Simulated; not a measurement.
Problem. NbN in space group P-6m2 (No. 187; Nb on 1a, N on 1f) is relaxed with DFT-HSE06 with PAW potentials. What lattice parameters of the conventional cell result?

Solution. a = 2.934 Å, c = 2.860 Å.

Problem. Is it a metal or does it have a gap at this level?

Solution. No gap at this level.

The cell is a constructed one: a structure type filled with these elements; the Crystallography Open Database files this formula in space group No. 187, but the cells were not matched. NbN also has a rock-salt phase (space group No. 225), which forms at high temperature and is often met in quenched samples and films. Symmetry was held in the HSE06 relaxation; whether a distortion lowers the energy is not shown. No spin polarisation was allowed. The hybrid run found no gap, on a 9×9×8 k-mesh. Scalar-relativistic: spin–orbit coupling is off unless named, which matters more the heavier the elements.

Potentials: the later of the program's two PAW sets.
